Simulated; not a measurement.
Input file for the program:

Input:
```yaml
crystal:
  lattice:
    - [4.244759022, 0.0, 0.0]
    - [-2.122379511, 3.676069146, 0.0]
    - [0.0, 0.0, 17.3380484315]
  atoms:
    - { symbol: Te, position: [0.0, 0.0, 0.99694871] }
    - { symbol: Sb, position: [0.3333333333, 0.6666666667, 0.0975210621] }
    - { symbol: Te, position: [0.6666666667, 0.3333333333, 0.2086178056] }
    - { symbol: Sb, position: [0.0, 0.0, 0.32596818] }
    - { symbol: Te, position: [0.3333333333, 0.6666666667, 0.4243503133] }
    - { symbol: Te, position: [0.6666666667, 0.3333333333, 0.5747036667] }
    - { symbol: Ge, position: [0.0, 0.0, 0.6573570411] }
    - { symbol: Te, position: [0.3333333333, 0.6666666667, 0.7860489165] }
    - { symbol: Ge, position: [0.6666666667, 0.3333333333, 0.8696603047] }
kpoints:
  mp_grid: { grid: [8, 8, 2] }
basis: { xc_grid: 2 }
hamiltonian:
  xc: pbe
  dispersion: d3bj
  pseudopotentials: { paw: { folder: ./paw }, kind: paw }
scf:
  occupations: { method: gaussian, width: 0.01 }
relax:
  f_tol: 0.01
  max_steps: 60
  cell: { stress_tol: 0.008 }
output: { eigenvalues: true }
```

Output (shortened):

```
Pseudopotential: Te, paw, valence charge 16
Pseudopotential: Sb, paw, valence charge 15
Pseudopotential: Ge, paw, valence charge 14
Functional definition: PBE
Crystal: 9 atoms, lattice volume = 270.543 Å³
Basis set: ecut = 420 eV, 5283 PW (Γ), exchange–correlation on 60×60×240 points (8 copies of the dense FFT grid, shifted against one another)
Bands: 83, of which v1, the nominal top of the filled ones, is band 69 counted from 1 (68 counted from 0)
Symmetry: 6 space group operations
Space group: P3m1 (ITA 156), of the structure as read, at distance tolerance 6.5e-5 Å
k-points: 20 of 128 (time reversal used)
SCF iter   1: F=—  HF=-56464.500404 eV  |F-HF|=—  |Δ(HF+E_count)|=         —  Δρ=1.57e-2  dr2=5.82e0  ethr=3.10e-3  ⟨swp⟩=6.2  Hψ=6286  notcnv=0  defer=26
preconditioner: auto → Resta (q_TF=auto, 2.439 Å⁻¹)
SCF iter   2: F=—  HF=-56464.128017 eV  |F-HF|=—  |Δ(HF+E_count)|=   3.72e-1  Δρ=9.04e-3  dr2=2.79e-1  ethr=3.10e-3  ⟨swp⟩=2.1  Hψ=2008  notcnv=0  defer=142
SCF iter   3: F=—  HF=-56464.113944 eV  |F-HF|=—  |Δ(HF+E_count)|=   1.41e-2  Δρ=4.73e-3  dr2=6.82e-2  ethr=2.02e-4  ⟨swp⟩=2.1  Hψ=1723  notcnv=0  defer=157
SCF iter   4: F=—  HF=-56464.113811 eV  |F-HF|=—  |Δ(HF+E_count)|=   1.33e-4  Δρ=6.72e-4  dr2=4.89e-3  ethr=4.94e-5  ⟨swp⟩=3.0  Hψ=2121  notcnv=0  defer=157
SCF iter   5: F=—  HF=-56464.114309 eV  |F-HF|=—  |Δ(HF+E_count)|=   4.98e-4  Δρ=2.70e-4  dr2=8.35e-4  ethr=3.54e-6  ⟨swp⟩=2.0  Hψ=2306  notcnv=0  defer=157
SCF iter   6: F=—  HF=-56464.114478 eV  |F-HF|=—  |Δ(HF+E_count)|=   1.69e-4  Δρ=1.18e-4  dr2=7.23e-5  ethr=6.05e-7  ⟨swp⟩=2.0  Hψ=2185  notcnv=0  defer=157
SCF iter   7: F=—  HF=-56464.114360 eV  |F-HF|=—  |Δ(HF+E_count)|=   1.18e-4  Δρ=3.94e-5  dr2=5.98e-6  ethr=5.24e-8  ⟨swp⟩=2.0  Hψ=2473  notcnv=0  defer=157
SCF iter   8: F=—  HF=-56464.114365 eV  |F-HF|=—  |Δ(HF+E_count)|=   4.69e-6  Δρ=1.55e-5  dr2=9.82e-7  ethr=4.33e-9  ⟨swp⟩=2.0  Hψ=2353  notcnv=0  defer=157
SCF iter   9: F=-56464.114365 eV  HF=-56464.114365 eV  |F-HF|=1.20e-7  |Δ(HF+E_count)|=   1.34e-8  Δρ=5.31e-6  dr2=7.03e-8  ethr=7.25e-11  ⟨swp⟩=12.3  Hψ=10251  notcnv=0
WARN: dispersion: an atom stands within reach of a switch of its C6 between two reference coordination numbers of its element …
SCF 1 converged in 9 iterations: F = -56464.114365 eV  dr2 = 7.03e-8
relax step   1: F+E_penalty+E_count = -56464.11436473 eV  Δ(F+E_penalty+E_count) = +0.000e0 eV  max|allowed force component| = 1.642e-2 eV/Å  Δτ_max = 0.0000 Å  P = -0.015 GPa  Ω = 270.543 Å³  (9 SCF iters, dr2 threshold 1.00e-7 eV, accepted)
Crystal: 9 atoms, lattice volume = 270.381 Å³
iter 1 solved again at ethr=2.99e-7 eV; its pass at ethr=3.10e-3 eV (dr2=4.12e-4 eV) is discarded
SCF iter   1: F=—  HF=-56464.114586 eV  |F-HF|=—  |Δ(HF+E_count)|=         —  Δρ=1.00e-4  dr2=4.12e-4  ethr=2.99e-7  ⟨swp⟩=4.3  Hψ=5278  notcnv=0
preconditioner: auto → Resta (q_TF=auto, 2.439 Å⁻¹)
SCF iter   2: F=—  HF=-56464.114563 eV  |F-HF|=—  |Δ(HF+E_count)|=   2.30e-5  Δρ=4.71e-5  dr2=1.04e-5  ethr=2.98e-7  ⟨swp⟩=1.0  Hψ=1660  notcnv=0
SCF iter   3: F=—  HF=-56464.114395 eV  |F-HF|=—  |Δ(HF+E_count)|=   1.68e-4  Δρ=2.49e-5  dr2=2.80e-6  ethr=7.53e-9  ⟨swp⟩=2.0  Hψ=1983  notcnv=0
SCF iter   4: F=—  HF=-56464.114394 eV  |F-HF|=—  |Δ(HF+E_count)|=   2.58e-7  Δρ=4.15e-6  dr2=2.53e-7  ethr=2.03e-9  ⟨swp⟩=2.0  Hψ=2006  notcnv=0
SCF iter   5: F=—  HF=-56464.114394 eV  |F-HF|=—  |Δ(HF+E_count)|=   2.90e-9  Δρ=2.00e-6  dr2=2.17e-8  ethr=1.83e-10  ⟨swp⟩=2.0  Hψ=2089  notcnv=0
SCF iter   6: F=-56464.114394 eV  HF=-56464.114394 eV  |F-HF|=1.49e-9  |Δ(HF+E_count)|=   7.39e-9  Δρ=7.09e-7  dr2=3.63e-9  ethr=1.22e-11  ⟨swp⟩=7.3  Hψ=6721  notcnv=0
WARN: dispersion: an atom stands within reach of a switch of its C6 between two reference coordination numbers of its element …
SCF 2 converged in 6 iterations: F = -56464.114394 eV  dr2 = 3.63e-9
relax step   2: F+E_penalty+E_count = -56464.11439429 eV  Δ(F+E_penalty+E_count) = -2.956e-5 eV  max|allowed force component| = 1.546e-2 eV/Å  Δτ_max = 0.0032 Å  P = +0.029 GPa  Ω = 270.381 Å³  energy of the carried Pulay correction = +2.286e-5 eV  (6 SCF …
Crystal: 9 atoms, lattice volume = 270.488 Å³
iter 1 solved again at ethr=4.30e-8 eV; its pass at ethr=3.10e-3 eV (dr2=5.93e-5 eV) is discarded
SCF iter   1: F=—  HF=-56464.114592 eV  |F-HF|=—  |Δ(HF+E_count)|=         —  Δρ=4.79e-5  dr2=5.89e-5  ethr=4.30e-8  ⟨swp⟩=4.3  Hψ=6847  notcnv=0
preconditioner: auto → Resta (q_TF=auto, 2.439 Å⁻¹)
SCF iter   2: F=—  HF=-56464.114591 eV  |F-HF|=—  |Δ(HF+E_count)|=   5.17e-7  Δρ=3.48e-5  dr2=6.75e-5  ethr=4.27e-8  ⟨swp⟩=1.6  Hψ=1738  notcnv=0
SCF iter   3: F=—  HF=-56464.114587 eV  |F-HF|=—  |Δ(HF+E_count)|=   4.04e-6  Δρ=1.79e-5  dr2=2.22e-6  ethr=4.27e-8  ⟨swp⟩=1.0  Hψ=1660  notcnv=0
SCF iter   4: F=—  HF=-56464.114422 eV  |F-HF|=—  |Δ(HF+E_count)|=   1.66e-4  Δρ=1.02e-5  dr2=5.29e-6  ethr=1.61e-9  ⟨swp⟩=2.0  Hψ=1908  notcnv=0
SCF iter   5: F=—  HF=-56464.114421 eV  |F-HF|=—  |Δ(HF+E_count)|=   2.85e-7  Δρ=2.49e-6  dr2=3.63e-8  ethr=1.61e-9  ⟨swp⟩=1.5  Hψ=1693  notcnv=0
SCF iter   6: F=-56464.114421 eV  HF=-56464.114421 eV  |F-HF|=1.27e-9  |Δ(HF+E_count)|=   4.93e-9  Δρ=1.00e-6  dr2=5.60e-9  ethr=1.08e-11  ⟨swp⟩=7.3  Hψ=6886  notcnv=0
WARN: dispersion: an atom stands within reach of a switch of its C6 between two reference coordination numbers of its element …
SCF 3 converged in 6 iterations: F = -56464.114421 eV  dr2 = 5.60e-9
relax step   3: F+E_penalty+E_count = -56464.11442142 eV  Δ(F+E_penalty+E_count) = -2.712e-5 eV  max|allowed force component| = 1.934e-3 eV/Å  Δτ_max = 0.0019 Å  P = +0.001 GPa  Ω = 270.488 Å³  energy of the carried Pulay correction = +7.808e-6 eV  (6 SCF …
Crystal: 9 atoms, lattice volume = 270.488 Å³
iter 1 solved again at ethr=7.11e-7 eV; its pass at ethr=3.10e-3 eV (dr2=9.81e-4 eV) is discarded
SCF iter   1: F=—  HF=-56464.114584 eV  |F-HF|=—  |Δ(HF+E_count)|=         —  Δρ=1.29e-6  dr2=6.55e-9  ethr=7.11e-7  ⟨swp⟩=5.2  Hψ=11200  notcnv=0
preconditioner: auto → Resta (q_TF=auto, 2.439 Å⁻¹)
SCF iter   2: F=—  HF=-56464.114415 eV  |F-HF|=—  |Δ(HF+E_count)|=   1.70e-4  Δρ=7.78e-7  dr2=2.07e-9  ethr=4.75e-12  ⟨swp⟩=4.4  Hψ=4965  notcnv=0
SCF iter   3: F=—  HF=-56464.114415 eV  |F-HF|=—  |Δ(HF+E_count)|=  1.82e-10  Δρ=4.67e-7  dr2=7.12e-10  ethr=1.50e-12  ⟨swp⟩=2.5  Hψ=3038  notcnv=0
SCF iter   4: F=—  HF=-56464.114415 eV  |F-HF|=—  |Δ(HF+E_count)|=  3.78e-10  Δρ=1.90e-7  dr2=2.20e-10  ethr=1.00e-12  ⟨swp⟩=2.4  Hψ=2034  notcnv=0
SCF iter   5: F=—  HF=-56464.114415 eV  |F-HF|=—  |Δ(HF+E_count)|=  7.28e-11  Δρ=1.10e-7  dr2=3.50e-11  ethr=1.00e-12  ⟨swp⟩=1.0  Hψ=1660  notcnv=0
SCF iter   6: F=—  HF=-56464.114415 eV  |F-HF|=—  |Δ(HF+E_count)|=    0.00e0  Δρ=5.86e-8  dr2=7.36e-12  ethr=1.00e-12  ⟨swp⟩=1.0  Hψ=1660  notcnv=0
SCF iter   7: F=-56464.114415 eV  HF=-56464.114415 eV  |F-HF|=2.18e-11  |Δ(HF+E_count)|=  7.28e-12  Δρ=2.70e-8  dr2=1.28e-12  ethr=1.00e-12  ⟨swp⟩=6.2  Hψ=7275  notcnv=0
WARN: dispersion: an atom stands within reach of a switch of its C6 between two reference coordination numbers of its element …
SCF 4 converged in 7 iterations: F = -56464.114415 eV  dr2 = 1.28e-12
relax step   4: F+E_penalty+E_count = -56464.11441467 eV  Δ(F+E_penalty+E_count) = +6.741e-6 eV  max|allowed force component| = 1.936e-3 eV/Å  Δτ_max = 0.0000 Å  P = +0.001 GPa  Ω = 270.488 Å³  stress off target by 1.89e-3 GPa  SCF on the basis re-selected at …
basis re-selected at this cell: Δ(F+E_penalty+E_count) = +6.741e-6 eV, ΔP =  0.000 GPa vs the last step
the relaxation is at rest under the 6 symmetry operations that the run kept from its start: a minimum is not shown …
dispersion: the relaxed geometry stands within reach of a switch of an atom's C6, across which e_disp changes (each atom's share, over what another start of …
SCF converged after 7 iterations
Free energy (F): -56464.114415 eV
Harris-Foulkes:  -56464.114415 eV  (|F-HF|=2.18e-11)
Internal energy: -56464.114415 eV  (E = F + TS)
E sigma→0 (E₀):  -56464.114415 eV
Fermi energy:    9.492915 eV
--- Per-component energies (eV) ---
  E_band       = -1914.894212
  E_kinetic    = 1365.012366
  E_local      = -15515.534317  (includes V_loc(G=0)·N_el)
  E_nonlocal   = 1529.272718
  E_hartree    = 7384.559184
  E_xc         = -954.728841
  E_vxc        = -822.008573  (∫ρ·V_xc dr)
  E_paw        = -36449.517647  (= ΣΔE_a)
  E_vpaw       = -3240.755583  (= ΣTr[D̂ρ^β])
  E_aug_tail   = 0.000750  (compensation charges beyond the density's cutoff)
  E_ewald      = -13819.304725
  E_disp       = -3.873904  (pairwise vdW)
  E_smearing   =  0.000000  (= −TS)
  E_closure    = 0.000000  (closes the sum)
  Σ components = -56464.114415   (vs F -56464.114415, Δ=0.00e0)
  [band-id]    e_kinetic+e_local+e_nonlocal+2·e_hartree+e_vxc+e_vpaw+e_augmentation_tail = -1914.894270   (vs E_band -1914.894212, Δ=-5.85e-5)
--- Forces (eV/Å), atoms counted from 1 ---
  atom   1  Te     0.00000000     0.00000000     0.00021884
  atom   2  Sb     0.00000000     0.00000000    -0.00167310
  atom   3  Te     0.00000000     0.00000000    -0.00046734
  atom   4  Sb     0.00000000     0.00000000     0.00050886
  atom   5  Te     0.00000000     0.00000000     0.00140431
  atom   6  Te     0.00000000     0.00000000    -0.00064928
  atom   7  Ge     0.00000000     0.00000000     0.00136684
  atom   8  Te     0.00000000     0.00000000    -0.00193581
  atom   9  Ge     0.00000000     0.00000000     0.00122669
  max |Σ_I F_I| component: 5.19e-9 eV/Å
--- Stress (GPa, compression-positive) ---
        0.001892       0.000000       0.000000
        0.000000       0.001892       0.000000
        0.000000       0.000000      -0.000232
  P = ⅓ Tr σ = 0.0012 GPa (0.012 kbar)
--- Band table (eV; the first three rows and the last of 20) ---
  k-point 0: bands = ["-27.8821", "-27.8816", "-27.8816", "-27.8782", "-27.8782", "-27.7658", "-27.7658", "-27.7651", "-27.7619", "-27.7619", "-27.6583", "-27.6492", "-27.6492", "-27.6171", "-27.6171", "-27.5969", "-27.5969", "-27.5765", "-27.5765", …
  k-point 1: bands = ["-27.8821", "-27.8816", "-27.8816", "-27.8782", "-27.8782", "-27.7658", "-27.7658", "-27.7651", "-27.7619", "-27.7619", "-27.6583", "-27.6492", "-27.6492", "-27.6171", "-27.6171", "-27.5969", "-27.5969", "-27.5765", "-27.5765", …
  k-point 2: bands = ["-27.8819", "-27.8817", "-27.8816", "-27.8782", "-27.8780", "-27.7658", "-27.7657", "-27.7649", "-27.7619", "-27.7616", "-27.6582", "-27.6493", "-27.6492", "-27.6171", "-27.6169", "-27.5969", "-27.5966", "-27.5766", "-27.5766", …
  k-point 19: bands = ["-27.8819", "-27.8818", "-27.8811", "-27.8775", "-27.8769", "-27.7661", "-27.7659", "-27.7641", "-27.7612", "-27.7606", "-27.6573", "-27.6497", "-27.6496", "-27.6163", "-27.6157", "-27.5961", "-27.5955", "-27.5771", "-27.5769", …
--- Relaxed structure (3 steps of the walk, 3 accepted, 1 SCFs on fresh bases) ---
  F+E_penalty+E_count = -56464.11441467 eV   max|allowed force component| = 1.936e-3 eV/Å   (the final SCF, on the basis selected at the relaxed cell)
  cell:  # Å, volume = 270.4879 Å³
    - [4.2449906586556505, 0.0, 0.0]
    - [-2.1224953293278253, 3.67626974922343, 0.0]
    - [0.0, 0.0, 17.3325993758801]
  atoms:
    - { symbol: Te, position: [0.0, 0.0, 0.996850454987943] }
    - { symbol: Sb, position: [0.3333333333333333, 0.6666666666666666, 0.09758298381548954] }
    - { symbol: Te, position: [0.6666666666666666, 0.3333333333333333, 0.20857087318692685] }
    - { symbol: Sb, position: [0.0, 0.0, 0.32591218097235813] }
    - { symbol: Te, position: [0.3333333333333333, 0.6666666666666666, 0.42427494933550514] }
    - { symbol: Te, position: [0.6666666666666666, 0.3333333333333333, 0.5747516096342992] }
    - { symbol: Ge, position: [0.0, 0.0, 0.6574048250951596] }
    - { symbol: Te, position: [0.3333333333333333, 0.6666666666666666, 0.7860390463166701] }
    - { symbol: Ge, position: [0.6666666666666666, 0.3333333333333333, 0.8697890766556484] }
```

Cost: very roughly 4 core-minutes on shared cores.

The start of the workflow was typed in or built on a structure type; neither database checked (COD, Materials Project) lists it. It is not the phase usual at ambient conditions (space group No. 164). The PBE+D3(BJ) relaxation kept the symmetry of its start; its stability against distortions is not shown here. Scalar-relativistic: spin–orbit coupling is off unless named, which matters more the heavier the elements.

Potentials: the earlier of the program's two PAW sets.

The program is a plane-wave DFT code.
